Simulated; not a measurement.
BaTiO$_{3}$ in space group Amm2 (No. 38; Ba on 2a, Ti on 2b, O on 4e, O on 2a) at seven volumes, the unnamed program at the LDA level (PAW), shape and atoms relaxed at each from the Amm2 structure. At the two smallest volumes the polar distortion vanishes and the cell becomes essentially cubic (Pm-3m). One row is withheld.

```tsv
V (Å³/atom)	P (GPa)
11.171	20.63
11.540	12.04
11.908	5.05
12.276	0.00
12.645	?
13.013	-6.67
13.381	-8.77
```

Fit the shown pressures and predict the withheld one.

Third-order Birch–Murnaghan: P = (3/2)B₀(x^(7/2) − x^(5/2))[1 + (3/4)(B′ − 4)(x − 1)] with x = (V₀/V)^(2/3). Least squares on the six rows gives V₀ = 12.277 Å³/atom, B₀ = 148.7 GPa, B′ = 8.50. These are effective values for interpolation, since the fit spans both the polar and the cubic structure. At V = 12.645, x = 0.9805 and P = -3.87 GPa. The run itself gave -3.85 GPa.

Amm2 is a known low-temperature phase of the composition. The calculations are static, without thermal motion. The cell was relaxed with LDA under the symmetry of its start. At this level and zero pressure the Amm2 phase is dynamically unstable (imaginary phonons). The run is not spin-polarised. Spin–orbit coupling is left out wherever it is not named.

Potentials: the earlier of the program's two PAW sets. The files were generated under PBE; for other functionals the program regenerates the frozen cores, and for LDA and PBEsol the local potential too.
